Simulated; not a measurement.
The cell whose phonons are given is a generated cell of TiC: the first start was made by placing the elements on the sites of a structure type, and the end was not matched to a known phase here, so it may be hypothetical. Known forms of TiC include space group No. 225.

Phonons of a relaxed structure of TiC by density-functional perturbation theory (low response-accuracy setting, no LO–TO term) at Γ and zone-boundary points with q components 0 or ½ of the primitive reciprocal vectors. These are PBE (plane waves to 420 eV, PAW, scalar-relativistic) values and carry that method's errors. Γ-centred k-mesh 10×10×16, Fermi–Dirac smearing 0.05 eV. The values are rounded to 5 cm⁻¹; in metals and narrow-gap cells they move by 10 % and more with mesh and smearing.

```
TiC
1.0
    5.32733     0.00000     0.00000
   -2.66366     4.61360     0.00000
    0.00000     0.00000     2.97044
Ti C
3 3
Direct
  0.50000   0.00000   0.00000
  0.50000   0.50000   0.00000
  0.00000   0.50000   0.00000
  0.00000   0.00000   0.00000
  0.33333   0.66667   0.50000
  0.66667   0.33333   0.50000
```

Space group P6/mmm (No. 191).

Question: Are there soft modes? Where, and how strong?

Answer: It is dynamically unstable: imaginary modes at Γ (245i cm⁻¹), M (½, 0, 0) (200i cm⁻¹), A (0, 0, ½) (220i cm⁻¹), L (½, 0, ½) (220i cm⁻¹).

Question: Give the phonon wavenumbers.

Answer: 
```
q                                                                  wavenumbers (cm⁻¹; i marks imaginary)
-----------  -------------------------------------------------------------------------------------------
Γ                    245i (×2), 125i, 0 (×3), 205 (×2), 320, 350 (×2), 445 (×2), 515, 545 (×2), 590, 680
M (½, 0, 0)   200i, 170i, 105, 130 (×2), 170, 180, 195, 220, 310, 320, 430, 435, 465, 510, 545, 635, 650
A (0, 0, ½)  220i, 200i (×2), 195i, 170 (×2), 295 (×2), 360 (×2), 395, 455, 460 (×2), 475 (×2), 695, 735
L (½, 0, ½)  220i, 185i, 135i, 120, 170, 185, 300 (×2), 325, 345, 365, 415, 455, 460, 475, 480, 710, 735
```

Question: The atoms are displaced along the most unstable mode at Γ (one member of a degenerate set) (largest move 0.15 Å) and cell and atoms are relaxed. What results?

Answer: The pattern moves Ti by 0.21, C by 1.00 (largest amplitude of each element, relative to the largest of all) and lowers the symmetry to Amm2 (No. 38) in a cell of 6 atoms. On relaxation it does not go back: it reaches Amm2 (No. 38), 0.09 eV/atom below the parent; volume +6.3 %.

```cif
data_C6Ti6
_chemical_formula_sum 'Ti6 C6'
_space_group_name_H-M_alt 'Amm2'
_space_group_IT_number 38
_space_group_name_Hall 'A 2 -2'
_cell_length_a 2.92171
_cell_length_b 5.37336
_cell_length_c 9.88537
_cell_angle_alpha 90.000
_cell_angle_beta 90.000
_cell_angle_gamma 90.000
loop_
_atom_site_label
_atom_site_type_symbol
_atom_site_symmetry_multiplicity
_atom_site_Wyckoff_symbol
_atom_site_fract_x
_atom_site_fract_y
_atom_site_fract_z
_atom_site_occupancy
Ti1 Ti 2 a 0.00000 0.00000 0.49188 1
Ti2 Ti 4 d 0.00000 0.23583 0.22627 1
C1 C 2 a 0.00000 0.00000 0.06495 1
C2 C 2 b 0.50000 0.50000 0.84383 1
C3 C 2 b 0.50000 0.50000 0.16345 1
```
(The calculation used a cell of 6 atoms; values per cell refer to that cell.)

Question: The atoms are displaced along the most unstable mode at A (0, 0, ½) (largest move 0.15 Å) and cell and atoms are relaxed. What results?

Answer: The pattern moves Ti by 0.05, C by 1.00 (largest amplitude of each element, relative to the largest of all) and lowers the symmetry to P6/mmm (No. 191) in a cell of 12 atoms. On relaxation it does not go back: it reaches P6/mmm (No. 191), 0.22 eV/atom below the parent; volume +2.5 %.

Space group P6/mmm (No. 191); a = b = 5.425 Å, c = 5.875 Å, α = β = 90.00°, γ = 120.00°

```
atom  site  symmetry       x       y       z
----  ----  --------  ------  ------  ------
Ti      6i       2mm  0.5000  0.5000  0.2542
C       2e       6mm  0.0000  0.0000  0.3834
C       2c      -6m2  0.3333  0.6667  0.0000
C       2d      -6m2  0.3333  0.6667  0.5000
```

All runs were made without spin polarisation, so magnetic states were not tested.
